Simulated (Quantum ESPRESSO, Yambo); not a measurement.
## Quasiparticle gap of GeSi at -1 % isotropic strain

```cif
data_Ge2Si2
_chemical_formula_sum 'Si2 Ge2'
_space_group_name_H-M_alt 'P63mc'
_space_group_IT_number 186
_space_group_name_Hall 'P 6c -2c'
_cell_length_a 3.86336
_cell_length_b 3.86336
_cell_length_c 6.36973
_cell_angle_alpha 90.000
_cell_angle_beta 90.000
_cell_angle_gamma 120.000
loop_
_atom_site_label
_atom_site_type_symbol
_atom_site_symmetry_multiplicity
_atom_site_Wyckoff_symbol
_atom_site_fract_x
_atom_site_fract_y
_atom_site_fract_z
_atom_site_occupancy
Si1 Si 2 b 0.33333 0.66667 0.37470 1
Ge1 Ge 2 b 0.33333 0.66667 0.00030 1
```

The PBEsol cell relaxed from Materials Project entry mp-978534 was given an isotropic strain of -1 % on all lattice vectors, and the atoms were relaxed again.

Starting point: norm-conserving PBE (stringent potentials; Quantum ESPRESSO, 124 Ry, without SOC). G0W0 in Yambo: 3×3×2 Γ-centred k mesh, bands 9 to 379 and a 15 Ry block in the screening, 379 bands in G with the Bruneval-Gonze terminator, plasmon pole fitted at 27.2 eV.

The PBE gap along the band path is 0.39 eV. The PBE gap between the mesh's edge points (Γ → Γ) is 0.54 eV and the G0W0 gap between the same points comes out as 1.12 eV. The estimate of the fundamental G0W0 gap (path gap plus the correction; the mesh misses a band edge) is 0.98 eV.

```tsv
k point	band	E PBE (eV)	E QP (eV)	shift (eV)	Z
Γ	VB	0.00	-0.63	-0.63	0.79
Γ	CB	0.54	0.49	-0.04	0.79
A	VB	-1.00	-1.67	-0.66	0.78
A	CB	1.35	1.32	-0.02	0.79
H	VB	-2.15	-2.79	-0.64	0.78
H	CB	1.44	1.35	-0.09	0.79
```

Energies count from the PBE valence-band maximum.

Convergence of the G0W0 settings was not tested. The k mesh is coarse.

Spin-orbit splittings are left out.

The structure is a Materials Project entry; no match was found in the copy of COD used, and its stability was not checked.
